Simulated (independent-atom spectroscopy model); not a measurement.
**Zr₃Hg: photoelectron survey**

Material: Zr₃Hg, density 9.164 g/cm³ (from a cell in the Crystallography Open Database). Simulated without chemical shifts from Dirac-Slater cross sections, dipole angular factors and TPP-2M paths; analyser transmission is flat. The TPP-2M gap parameter is set to 0, which shortens the paths if the solid is an insulator. Listed are full shells bound by more than 14 eV, with kinetic energy above 150 eV and area above 1 % of the strongest (a doublet is listed only if both partners pass the cuts on binding and kinetic energy, and then whole if its stronger partner passes 1 %); Auger lines and the 2s levels of N, O and F are left out, and shallow levels are bands in real solids.

Conditions: photon energy 1486.7 eV, 60° between source and analyser.

Peaks as binding energy (eV) (assignment, relative intensity): 27.1 (Zr 4p3/2, 15.9), 28.5 (Zr 4p1/2, 8.3), 50.6 (Zr 4s, 8.6), 64.5 (Hg 5p3/2, 8.8), 83.1 (Hg 5p1/2, 3.6), 99.9 (Hg 4f7/2, 75.4), 104.0 (Hg 4f5/2, 59.1), 127.0 (Hg 5s, 3.7), 178.8 (Zr 3d5/2, 85.2), 181.1 (Zr 3d3/2, 58.7), 329.8 (Zr 3p3/2, 100.0), 343.5 (Zr 3p1/2, 50.8), 358.8 (Hg 4d5/2, 75.8), 378.2 (Hg 4d3/2, 50.8), 430.3 (Zr 3s, 39.5), 576.6 (Hg 4p3/2, 32.8), 680.2 (Hg 4p1/2, 10.6), 802.2 (Hg 4s, 8.9).
